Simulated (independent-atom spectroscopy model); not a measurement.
## X-ray reflectivity of TiSi₂ / W / CeO₂ / Si

Simulated: specular X-ray reflectivity by Parratt recursion with Névot-Croce roughness and Henke factors; no beam divergence or background; θ is the grazing angle of incidence, not 2θ. Photon energy 8047.8 eV; layers from the top.

```
layer  density (g/cm³)  thickness (nm)  roughness of its top (nm)
TiSi₂             3.96            22.9                       0.81
    W            18.87            44.4                       0.56
 CeO₂             6.82            52.6                       0.36
   Si             2.33       substrate                       0.22
```

```csv
θ (°),log₁₀ R
0.06,-0.01
0.07,-0.01
0.08,-0.01
0.09,-0.01
0.1,-0.02
0.11,-0.02
0.12,-0.02
0.13,-0.02
0.14,-0.02
0.15,-0.03
0.16,-0.03
0.17,-0.03
0.18,-0.04
0.19,-0.04
0.2,-0.04
0.21,-0.05
0.22,-0.05
0.23,-0.06
0.24,-0.07
0.25,-0.08
0.26,-0.09
0.27,-0.11
0.28,-0.13
0.29,-0.17
0.3,-0.24
0.31,-0.39
0.32,-0.67
0.33,-0.87
0.34,-0.55
0.35,-0.33
0.36,-0.25
0.37,-0.22
0.38,-0.21
0.39,-0.23
0.4,-0.26
0.41,-0.30
0.42,-0.34
0.43,-0.37
0.44,-0.38
0.45,-0.35
0.46,-0.32
0.47,-0.29
0.48,-0.27
0.49,-0.27
0.5,-0.28
0.51,-0.30
0.52,-0.35
0.53,-0.41
0.54,-0.51
0.55,-0.64
0.56,-0.78
0.57,-0.91
0.58,-1.00
0.59,-1.03
0.6,-1.03
0.61,-1.09
0.62,-1.16
0.63,-1.15
0.64,-1.13
0.65,-1.17
```

The reflectivity stays below one half from 0.51° on. Away from its ends the grid shows 3 minima deeper than 0.02 in log₁₀ R, and log₁₀ R is -1.2 at 0.65°. Above the critical angle this step would barely resolve the fastest fringes.
